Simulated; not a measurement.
Consider the following.

HfS$_{2}$:
```cif
data_Hf4S8
_chemical_formula_sum 'Hf4 S8'
_space_group_name_H-M_alt 'Fm-3m'
_space_group_IT_number 225
_space_group_name_Hall '-F 4 2 3'
_cell_length_a 6.21283
_cell_length_b 6.21283
_cell_length_c 6.21283
_cell_angle_alpha 90.000
_cell_angle_beta 90.000
_cell_angle_gamma 90.000
loop_
_atom_site_label
_atom_site_type_symbol
_atom_site_symmetry_multiplicity
_atom_site_Wyckoff_symbol
_atom_site_fract_x
_atom_site_fract_y
_atom_site_fract_z
_atom_site_occupancy
Hf1 Hf 4 a 0.00000 0.00000 0.00000 1
S1 S 8 c 0.25000 0.25000 0.25000 1
```
(The calculation used a cell of 3 atoms; values per cell refer to that cell.)

This is the HSE06-relaxed structure.

Q: All from plane-wave PAW HSE06, unless another level is named. Estimate the Bader charges.

A: Hf +2.34, S -1.17 e.

The cell is a constructed one: a structure type filled with these elements; neither database checked (COD, Materials Project) lists it. Whether it is the stable phase at ambient conditions was not checked. The cell was relaxed with HSE06 under the symmetry of its start; its stability against distortions is not shown here. No spin polarisation was allowed. Spin–orbit coupling is left out wherever it is not named.

Potentials: the later of the program's two PAW sets.
